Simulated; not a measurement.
The relaxed structure here is a generated cell of WC: the first start was made by a random draw of sites in a space group, and the end was not matched to a known phase here, so it may be hypothetical. Known forms of WC include space group No. 187.

One stationary structure of WC. Space group Pmmm (No. 47). All values below come from PBE (plane waves to 420 eV, PAW, scalar-relativistic).

```xyz
6
Lattice="3.0079 0.0000 0.0000 0.0000 3.0089 0.0000 0.0000 0.0000 7.3529" Properties=species:S:1:pos:R:3 pbc="T T T"
C      1.5040     0.0000     3.6764
C      0.0000     0.0000     3.6764
C      0.0000     1.5044     0.0000
W      0.0000     1.5044     5.3090
W      0.0000     1.5044     2.0439
W      1.5040     0.0000     0.0000
```

- Volume per atom: 11.09 Å³
- Density: 14.66 g/cm³
- Band gap: zero (metallic)
- Density of states at the Fermi level: about 0.57 states/eV/atom (0.05 eV Fermi–Dirac broadening, 15×15×7 k-mesh)
- Shortest distances: C–C 1.50 Å; C–W 2.04 Å; W–W 2.95 Å
- k-mesh: 15×15×7

Band energies at high-symmetry points (eV from the Fermi level; labels of this space group; no spin-orbit coupling), from −5 eV up to 2.0 eV:

| point | energies |
|---|---|
| Γ | -4.07 -3.56 -2.68 -2.29 -1.55 -1.51 -1.43 -1.39 0.07 1.49 1.99 |
| X | -4.82 -4.03 -3.40 -2.86 -2.58 -2.20 -1.36 -1.11 0.37 0.80 1.64 1.67 |
| S | -4.92 -4.62 -4.60 -4.04 -3.53 1.12 1.20 1.91 |
| Y | -3.81 -3.50 -3.25 -2.27 -1.43 -0.75 0.40 0.84 0.95 1.62 |
| Z | -4.34 -3.81 -2.83 -2.75 -2.05 -1.32 -0.86 0.09 0.23 0.56 1.85 2.00 |
| U | -4.80 -4.43 -3.79 -2.78 -2.71 -2.50 -0.22 -0.08 0.06 1.43 1.74 1.83 |
| R | -4.38 -4.14 -3.93 -3.16 -2.70 -0.62 0.59 |
| T | -4.05 -3.62 -3.12 -2.93 -1.03 -0.36 0.01 0.21 1.90 1.97 |

No spin polarisation in the result.

The run could not lower the symmetry of its start; a shaken copy of this end point relaxes with PBE to Pmmm (No. 47), 0.34 eV/atom lower.
